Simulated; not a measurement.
The cell whose phonons are given is a generated cell of Bi: the first start was made by placing the elements on the sites of a structure type, and the end was not matched to a known phase here, so it may be hypothetical. Known forms of Bi include space group No. 166.

Phonons of a relaxed structure of Bi by density-functional perturbation theory (low response-accuracy setting, no LO–TO term) at Γ and zone-boundary points with q components 0 or ½ of the primitive reciprocal vectors. Calculation: PBE (plane waves to 420 eV, PAW, scalar-relativistic). Γ-centred k-mesh 12×12×12, Fermi–Dirac smearing 0.05 eV. The values are rounded to 5 cm⁻¹; in metals and narrow-gap cells they move by 10 % and more with mesh and smearing.

```
Bi
1.0
    0.00000     3.64437     3.64437
    3.64437     0.00000     3.64437
    3.64437     3.64437     0.00000
Bi
2
Direct
  0.75000   0.75000   0.75000
  0.50000   0.50000   0.50000
```

Space group Fd-3m (No. 227), diamond type.

### Question
Are there soft modes? Where, and how strong?

### Answer
No instability shows at these points (nothing beyond 15i cm⁻¹, the threshold used here). Other wavevectors were not sampled, so this does not prove stability.

### Question
Give the phonon wavenumbers.

### Answer
```tsv
q	wavenumbers (cm⁻¹; i marks imaginary)
Γ	0 (×3), 105 (×3)
L (½, 0, 0)	15 (×2), 65, 85, 100 (×2)
X (½, ½, 0)	20 (×2), 75 (×2), 80 (×2)
```

No spin polarisation in the result.
